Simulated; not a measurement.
A 2-atom cell of SnSe started from a crystallographic database, relaxed with r2SCAN+rVV10, was run under altered settings. All numbers are computed, without spin polarisation but where a row says otherwise.

```yaml
crystal:
  lattice:
    - [0.00000, 2.98489, 2.98489]
    - [2.98489, 0.00000, 2.98489]
    - [2.98489, 2.98489, 0.00000]
  atoms:
    - { symbol: Sn, position: [0.00000, 0.00000, 0.00000] }
    - { symbol: Se, position: [0.50000, 0.50000, 0.50000] }
```

The base run's other keys:
```yaml
kpoints:
  mp_grid: { grid: [4, 4, 4] }
hamiltonian:
  xc: hse06
scf:
  occupations: { method: fixed }
  n_extra_bands: 4
```

It takes 15 iterations with 1037 plane waves at 420 eV and 8 k points, and leaves a mean stress of -0.56 GPa. The gap over this mesh is 0.621 eV.

Outcomes, with energy and stress as changes against the base:
```csv
setting,outcome,ΔF (meV/atom),Δ mean stress (GPa),gap on the mesh (eV),iterations
scf.exx.ecutfock_ratio: 4,converged,0.0,0.0,0.621,15
"PBE hybrid, exx coeff 0.15, omega 0.3 1/Å",converged,–,+0.6,0.650,12
"PBE hybrid, exx coeff 0.75, omega 0.3 1/Å",converged,–,-2.0,0.445,19
"PBE hybrid, exx coeff 0.35, unscreened","converged, warned",–,-0.5,1.194,18
scf.occupations: fermi_dirac 0.2,converged,-5.5,+0.4,0.593,18
scf.max_iter: 2,not converged,–,–,–,2
```
A dash marks a value that wasn't obtained or can't be compared. Stress is positive in compression.

- PBE hybrid, exx coeff 0.15, omega 0.3 1/Å. That is 15 % exact exchange, screened with ω = 0.3 1/Å, against HSE06's 25 % screened at 0.208 1/Å. The mean stress moves by +0.6 GPa and the gap on the mesh by +0.030 eV (to 0.650). Totals of different functionals aren't comparable.
- PBE hybrid, exx coeff 0.75, omega 0.3 1/Å. That is 75 % exact exchange, screened with ω = 0.3 1/Å, against HSE06's 25 % screened at 0.208 1/Å. The mean stress moves by -2.0 GPa and the gap on the mesh by -0.176 eV (to 0.445). Totals of different functionals aren't comparable.
- PBE hybrid, exx coeff 0.35, unscreened. That is 35 % exact exchange, at all ranges, against HSE06's 25 % screened at 0.208 1/Å. The mean stress moves by -0.5 GPa and the gap on the mesh by +0.573 eV (to 1.194). Totals of different functionals aren't comparable. Warned: doubtful frontier gap.
- scf.occupations: fermi_dirac 0.2. The free energy moves by -5.5 meV an atom, the mean stress by +0.4 GPa and the gap on the mesh by -0.028 eV (to 0.593). The term −TS is -15.2 meV an atom. A width of 0.2 eV moves electrons across a gap of 0.62 eV: this is no longer the ground state.
- scf.max_iter: 2. No converged result was reached. It stopped after 2 iterations; the base needs 15. Nothing that it printed is a property of the solid. Error: did not converge after 2 iterations: dr2 = 7.33e-4 (threshold 1.00e-7), under the density mixer `msr1`, which `scf.mixing.algorithm: auto` chose by the deck's other keys (type `scf.mixing.algorithm: msr1` to keep it); this SCF is the semilocal warm-up of a hybrid solve, ahead of its exchange loop […]

Within 1 meV an atom, 0.1 GPa and 0.005 eV of the base stay: scf.exx.ecutfock_ratio: 4.

Spin-orbit coupling is left out, which matters wherever the heavy atoms make up the band edges.

The stress of a hybrid is loosely converged in these runs.

The meshes of the hybrids are coarse, so their gaps aren't converged to the digits shown.

Timing: 7 timed runs behind this (inputs of 2 atoms; 1 unconverged or failed) lasted 2.2 to 13 s of wall time each (median 12 s), on 4 threads (processor not recorded). Of these: HSE06 single point, 11 s. Launch command: `dft run input.yaml --threads 4 --pin off --max-ram 3686MiB --backend cpu --events-out ev --progress --plain --runs-dir out`. The program was a development build.
